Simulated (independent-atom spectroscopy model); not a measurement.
X-ray reflectivity of TiO₂ / InP

Model calculation of the specular X-ray reflectivity by Parratt recursion with Névot-Croce roughness and Henke factors; no beam divergence or background; θ is the grazing angle of incidence, not 2θ. Photon energy 8047.8 eV; layers from the top.

| layer | density (g/cm³) | thickness (nm) | roughness of its top (nm) |
| --- | --- | --- | --- |
| TiO₂ | 3.76 | 6.97 | 0.58 |
| InP | 4.81 | substrate | 0.76 |

```csv
θ (°),log₁₀ R
0.1,-0.02
0.15,-0.03
0.2,-0.05
0.25,-0.09
0.3,-0.39
0.35,-1.29
0.4,-1.83
0.45,-2.13
0.5,-2.28
0.55,-2.38
0.6,-2.48
0.65,-2.60
0.7,-2.74
0.75,-2.90
0.8,-3.09
0.85,-3.29
0.9,-3.49
0.95,-3.68
1,-3.84
1.05,-3.94
1.1,-4.00
1.15,-4.05
1.2,-4.10
1.25,-4.17
1.3,-4.26
1.35,-4.38
1.4,-4.51
1.45,-4.65
1.5,-4.81
1.55,-4.95
1.6,-5.08
1.65,-5.18
1.7,-5.26
1.75,-5.32
1.8,-5.39
1.85,-5.46
1.9,-5.54
1.95,-5.64
2,-5.76
2.05,-5.88
```

The reflectivity stays below one half from 0.3° on. Away from its ends the grid shows no minima deeper than 0.02 in log₁₀ R, and log₁₀ R is -5.9 at 2.05°.
